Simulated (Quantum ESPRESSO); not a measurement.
## Band energies of AlAs

```
AlAs
1.0
    4.00439     0.00000     0.00000
   -2.00219     3.46790     0.00000
    0.00000     0.00000     6.57656
Al As
2 2
Cartesian
  0.00000   2.31193   0.00467
  2.00219   1.15597   3.29295
  0.00000   2.31193   2.46812
  2.00219   1.15597   5.75640
```

PBE (Quantum ESPRESSO, PseudoDojo norm-conserving, 84 Ry, no spin-orbit coupling); path ΓMKΓALHA,LM,KH; energies in eV from the valence-band maximum.

```
k (1/Å)  point  band 14  band 15  band 16  band 17  band 18  band 19  band 20  band 21
-------  -----  -------  -------  -------  -------  -------  -------  -------  -------
0.00         Γ    -0.97    -0.97    -0.12     0.00     0.00     1.78     2.01     3.98
0.45              -3.42    -2.74    -1.73    -0.78    -0.48     2.36     3.38     4.23
0.91         M    -4.68    -3.55    -2.24    -2.06    -0.91     1.75     3.04     3.81
1.04              -4.66    -3.52    -2.51    -2.08    -1.21     2.22     3.17     3.75
1.43         K    -4.84    -4.06    -2.63    -2.63    -2.46     2.20     5.84     5.84
1.64              -4.51    -3.60    -3.23    -2.12    -1.99     2.52     4.97     5.27
2.16              -2.52    -1.90    -1.36    -0.41    -0.38     3.04     3.23     3.67
2.48         Γ    -0.97    -0.97    -0.12     0.00     0.00     1.78     2.01     3.98
2.71              -1.55    -0.85    -0.85    -0.17    -0.17     1.98     2.94     4.12
2.95         A    -3.49    -0.54    -0.54    -0.54    -0.54     2.54     2.54     4.56
3.25              -3.66    -1.66    -1.66    -0.91    -0.91     3.15     3.15     4.56
3.66              -5.18    -1.86    -1.86    -1.59    -1.59     2.11     2.11     3.48
3.86         L    -5.54    -1.75    -1.75    -1.69    -1.69     1.95     1.95     3.13
4.17              -5.42    -2.98    -2.98    -1.39    -1.39     2.60     2.60     4.49
4.38         H    -5.37    -3.42    -3.42    -1.31    -1.31     2.71     2.71     4.61
4.64              -5.17    -2.90    -2.90    -1.51    -1.51     2.87     2.87     4.86
5.08              -3.75    -1.77    -1.77    -1.14    -1.14     3.64     3.64     4.02
5.43         A    -3.49    -0.54    -0.54    -0.54    -0.54     2.54     2.54     4.56
5.43         L    -5.54    -1.75    -1.75    -1.69    -1.69     1.95     1.95     3.13
5.91         M    -4.68    -3.55    -2.24    -2.06    -0.91     1.75     3.04     3.81
5.91         K    -4.84    -4.06    -2.63    -2.63    -2.46     2.20     5.84     5.84
6.38         H    -5.37    -3.42    -3.42    -1.31    -1.31     2.71     2.71     4.61
```

The PBE gap is indirect, 1.71 eV, from Γ to 25 % of the way from L to M; the smallest direct gap is 1.78 eV.

Spin-orbit splittings are left out.

Geometry relaxed with PBEsol.

This is not the ordinary phase of the substance; no match was found in the copy of COD used, and its stability was not checked.
